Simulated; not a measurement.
HfSi (CsCl type), relaxed with PBEsol (plane waves, PAW): a = b = c = 3.2507 Å, α = β = γ = 90.00°.

* **ΔH_f (eV/atom)**: -0.32
* **B₀ by P(V) fit (GPa)**: 134

The same phase is relaxed and computed with r²SCAN in the same code. What are the cell and these values now?

a = b = c = 3.276 Å, α = β = γ = 90.00°.

ΔH_f (eV/atom): -0.19
B₀ by P(V) fit (GPa): 129

Constructed cells (a structure type filled with these elements, in neither database checked): HfSi, CsCl type. Unstable at this level: HfSi, CsCl type with PBEsol; HfSi, CsCl type with r²SCAN. All cells were relaxed under the symmetry of their starts (and spin orders); stability against distortions was not tested throughout. Named crystals with no word on spin ran without spin polarisation. Scalar-relativistic: spin–orbit coupling is off unless named, which matters more the heavier the elements.

Potentials: the earlier of the program's two PAW sets. The files were generated under PBE; for other functionals the program regenerates the frozen cores, and for LDA and PBEsol the local potential too.

The program is a plane-wave DFT code.

Formation energies count from the lowest solids of the elements computed at the same level, not from gases.
